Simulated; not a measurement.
A starting guess for C:

```xyz
2
Lattice="-1.6800 1.6800 0.9250 1.6800 -1.6800 0.9250 1.6800 1.6800 -0.9250" Properties=species:S:1:pos:R:3 pbc="T T T"
C      0.0000     0.0000     0.0000
C      0.0000     1.6800     0.4625
```

Question: What pressure does the unnamed program at the r²SCAN level (PAW) find here?

Answer: 18.2 GPa.

Question: Cell and atoms are relaxed under the start's symmetry. What changes?

Answer: The volume grows by 8.0 % and the energy changes by -3032 meV/atom; space group Fd-3m (from I4_1/amd). Structure at the end of this first relaxation, on a 14×14×14 k-mesh:
```xyz
2
Lattice="-1.2588 1.2588 1.7801 1.2588 -1.2588 1.7801 1.2588 1.2588 -1.7801" Properties=species:S:1:pos:R:3 pbc="T T T"
C      0.0000     0.0000     0.0000
C      0.0000     1.2588     0.8901
```

The cell was relaxed with r²SCAN under the symmetry of its start.

Potentials: the earlier of the program's two PAW sets. The files were generated under PBE; for other functionals the program regenerates the frozen cores, and for LDA and PBEsol the local potential too.
